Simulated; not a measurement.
Input:

Input:
```yaml
crystal:
  lattice:
    - [2.2385758075, 1.2880809957, 0.0]
    - [-2.2385758075, 1.2880809957, 0.0]
    - [-1.4651896728, 0.0, 7.6721333968]
  atoms:
    - { symbol: Zn, position: [0.0, 0.0, 0.0] }
    - { symbol: Zn, position: [0.2211294145, 0.7788705855, 0.6650725699] }
    - { symbol: Zn, position: [0.7788705855, 0.2211294145, 0.3349274301] }
kpoints:
  mp_grid: { grid: [18, 18, 6] }
hamiltonian:
  xc: r2scan
  pseudopotentials: { kind: paw }
scf:
  occupations: { method: gaussian, width: 0.1 }
relax:
  f_tol: 0.01
  max_steps: 60
  cell: { stress_tol: 0.015 }
output: { eigenvalues: true }
```

Output (shortened):

```
Pseudopotential: Zn, paw, valence charge 12
Functional definition: r2SCAN
Crystal: 3 atoms, lattice volume = 44.245 Å³
Basis set: ecut = 500 eV, 1131 PW (Γ), exchange–correlation on 80×80×240 points (64 copies of the dense FFT grid, shifted against one another)
Bands: 22, of which v1, the nominal top of the filled ones, is band 18 counted from 1 (17 counted from 0)
Symmetry: 4 space group operations
Space group: C2/m (ITA 12), of the structure as read, at distance tolerance 3.5e-5 Å
k-points: 524 of 1944
SCF 1 converged in 8 iterations: F = -9976.999367 eV  dr2 = 6.81e-8
relax step   1: F+E_penalty+E_count = -9976.99936726 eV  Δ(F+E_penalty+E_count) = +0.000e0 eV  max|allowed force component| = 6.519e-3 eV/Å  Δτ_max = 0.0000 Å  P = +0.003 GPa  Ω = 44.245 Å³  (8 SCF iters, dr2 threshold 1.00e-7 eV, accepted)
Crystal: 3 atoms, lattice volume = 44.035 Å³
Basis set: ecut = 500 eV, 1127 PW (Γ), exchange–correlation on 80×80×240 points (64 copies of the dense FFT grid, shifted against one another)
SCF 2 converged in 6 iterations: F = -9977.000972 eV  dr2 = 1.59e-7
relax step   2: F+E_penalty+E_count = -9977.00097158 eV  Δ(F+E_penalty+E_count) = -1.604e-3 eV  max|allowed force component| = 2.498e-3 eV/Å  Δτ_max = 0.0021 Å  P = +0.120 GPa  Ω = 44.035 Å³  energy of the carried Pulay correction = +7.566e-5 eV  (6 SCF …
Crystal: 3 atoms, lattice volume = 43.997 Å³
SCF 3 converged in 6 iterations: F = -9977.001613 eV  dr2 = 3.14e-8
relax step   3: F+E_penalty+E_count = -9977.00161340 eV  Δ(F+E_penalty+E_count) = -6.418e-4 eV  max|allowed force component| = 3.762e-3 eV/Å  Δτ_max = 0.0019 Å  P = -0.321 GPa  Ω = 43.997 Å³  energy of the carried Pulay correction = +1.097e-4 eV  (6 SCF …
Crystal: 3 atoms, lattice volume = 43.797 Å³
SCF 4 converged in 5 iterations: F = -9977.001850 eV  dr2 = 1.87e-7
relax step   4: F+E_penalty+E_count = -9977.00185018 eV  Δ(F+E_penalty+E_count) = -2.368e-4 eV  max|allowed force component| = 2.926e-3 eV/Å  Δτ_max = 0.0023 Å  P = +0.136 GPa  Ω = 43.797 Å³  energy of the carried Pulay correction = +1.675e-4 eV  (5 SCF …
Crystal: 3 atoms, lattice volume = 43.880 Å³
SCF 5 converged in 6 iterations: F = -9977.001860 eV  dr2 = 1.09e-8
relax step   5: F+E_penalty+E_count = -9977.00185972 eV  Δ(F+E_penalty+E_count) = -9.537e-6 eV  max|allowed force component| = 5.130e-4 eV/Å  Δτ_max = 0.0010 Å  P = +0.004 GPa  Ω = 43.880 Å³  energy of the carried Pulay correction = +1.411e-4 eV  (6 SCF …
Crystal: 3 atoms, lattice volume = 43.879 Å³
SCF 6 converged in 5 iterations: F = -9977.001864 eV  dr2 = 6.43e-10
relax step   6: F+E_penalty+E_count = -9977.00186421 eV  Δ(F+E_penalty+E_count) = -4.486e-6 eV  max|allowed force component| = 2.341e-5 eV/Å  Δτ_max = 0.0003 Å  P = +0.000 GPa  Ω = 43.879 Å³  energy of the carried Pulay correction = +1.417e-4 eV  (5 SCF …
Crystal: 3 atoms, lattice volume = 43.881 Å³
SCF 7 converged in 6 iterations: F = -9977.001864 eV  dr2 = 2.70e-11
relax step   7: F+E_penalty+E_count = -9977.00186372 eV  Δ(F+E_penalty+E_count) = +4.874e-7 eV  max|allowed force component| = 7.740e-6 eV/Å  Δτ_max = 0.0001 Å  P = +0.000 GPa  Ω = 43.881 Å³  energy of the carried Pulay correction = +1.407e-4 eV  (6 SCF …
Crystal: 3 atoms, lattice volume = 43.881 Å³
SCF 8 converged in 7 iterations: F = -9977.001742 eV  dr2 = 1.15e-13
relax step   8: F+E_penalty+E_count = -9977.00174217 eV  Δ(F+E_penalty+E_count) = +1.216e-4 eV  max|allowed force component| = 1.836e-5 eV/Å  Δτ_max = 0.0000 Å  P = -0.004 GPa  Ω = 43.881 Å³  stress off target by 8.47e-3 GPa  SCF on the basis re-selected at …
SCF converged after 7 iterations
Free energy (F): -9977.001742 eV
Harris-Foulkes:  -9977.001742 eV  (|F-HF|=1.82e-12)
Internal energy: -9976.998964 eV  (E = F + TS)
E sigma→0 (E₀):  -9977.000353 eV
Entropy (-TS):   -0.002778 eV (-0.926 meV/atom)
Fermi energy:    11.390839 eV
--- Per-component energies (eV) ---
  E_band       = 147.750801
  E_kinetic    = 392.395570
  E_local      = -4566.224714  (includes V_loc(G=0)·N_el)
  E_nonlocal   = 1839.766915
  E_hartree    = 1923.209015
  E_xc         = -374.481898
  E_vxc        = -165.355755  (∫ρ·V_xc dr)
  E_paw        = -5536.985867  (= ΣΔE_a)
  E_vpaw       = -1208.886022  (= ΣTr[D̂ρ^β])
  E_aug_tail   = -0.000141  (compensation charges beyond the density's cutoff)
  E_vtau       = 9.636917  (kinetic-family band-sum trace: ∫τ·v_τ [+ j·A + Jᵃ·Aᵃ] dr)
  E_ewald      = -3654.129987
  E_core_change = -0.547856  (= ΣΔE_core)
  E_smearing   = -0.002778  (= −TS)
  E_closure    =  0.000000  (closes the sum)
  Σ components = -9977.001742   (vs F -9977.001742, Δ=0.00e0)
--- Forces (eV/Å), atoms counted from 1 ---
  atom   1  Zn     0.00000000     0.00000000     0.00000000
  atom   2  Zn    -0.00000110     0.00000000    -0.00001836
  atom   3  Zn     0.00000110     0.00000000     0.00001836
  max |Σ_I F_I| component: 0.00e0 eV/Å
--- Stress (GPa, compression-positive) ---
       -0.003492       0.000000       0.001159
        0.000000      -0.000792       0.000000
        0.001159       0.000000      -0.008204
  P = ⅓ Tr σ = -0.0042 GPa (-0.042 kbar)
--- Band table (eV; the first three rows and the last of 524) ---
  k-point 0: bands = ["0.2989", "2.0235", "2.0409", "3.0978", "3.4122", "3.4159", "3.4225", "3.4263", "3.4530", "3.4567", "3.8890", "3.8895", "4.0219", "4.0224", "4.0268", "4.0269", "4.1755", "4.2256", "12.5341", "12.6250", "24.4994", "28.4539"]
  k-point 1: bands = ["0.3723", "1.7543", "2.1711", "3.1020", "3.4115", "3.4153", "3.4242", "3.4280", "3.4517", "3.4553", "3.6051", "3.8948", "3.8953", "3.9963", "3.9967", "4.0470", "4.0471", "5.0958", "10.7717", "14.5263", "23.2227", "29.8189"]
  k-point 2: bands = ["0.5875", "1.3500", "2.2282", "3.1196", "3.2995", "3.4102", "3.4140", "3.4285", "3.4323", "3.4482", "3.4518", "3.9111", "3.9116", "3.9660", "3.9664", "4.0614", "4.0616", "6.2239", "9.1193", "16.5985", "21.0355", "31.5336"]
  k-point 523: bands = ["2.5424", "2.5684", "2.5858", "2.8763", "2.9181", "3.2454", "3.6359", "3.6975", "3.9029", "3.9115", "3.9295", "4.0862", "4.3153", "4.3268", "4.3315", "8.5572", "9.3670", "9.7960", "12.3742", "12.7717", "13.6635", "18.2696"]
--- Relaxed structure (7 steps of the walk, 7 accepted, 1 SCFs on fresh bases) ---
  F+E_penalty+E_count = -9977.00174217 eV   max|allowed force component| = 1.836e-5 eV/Å   (the final SCF, on the basis selected at the relaxed cell)
  cell:  # Å, volume = 43.8813 Å³
    - [2.243883773346658, 1.2945122407464353, -0.00417898146379724]
    - [-2.243883773346658, 1.2945122407464353, 0.00417898146379724]
    - [-1.4829862021208438, 0.0, 7.55616359996531]
  atoms:
    - { symbol: Zn, position: [0.0, 0.0, 0.0] }
    - { symbol: Zn, position: [0.2215856635423688, 0.778414336457631, 0.6649712416202526] }
    - { symbol: Zn, position: [0.7784143364576313, 0.2215856635423687, 0.3350287583797472] }
```

Cost: about 13 core-minutes (a rough figure) on shared cores.

Space group R-3m (9R (Sm type)). The first step of the workflow began from a Materials Project structure, measured or hypothetical; the Crystallography Open Database copy checked does not list it. It is not the phase usual at ambient conditions (space group No. 194). Symmetry was held in the r²SCAN relaxation; its stability against distortions is not shown here. Point labels and valley counts follow the cell and symmetry of the run, lower than the named group.

Potentials: the later of the program's two PAW sets.

The program is a plane-wave DFT code.
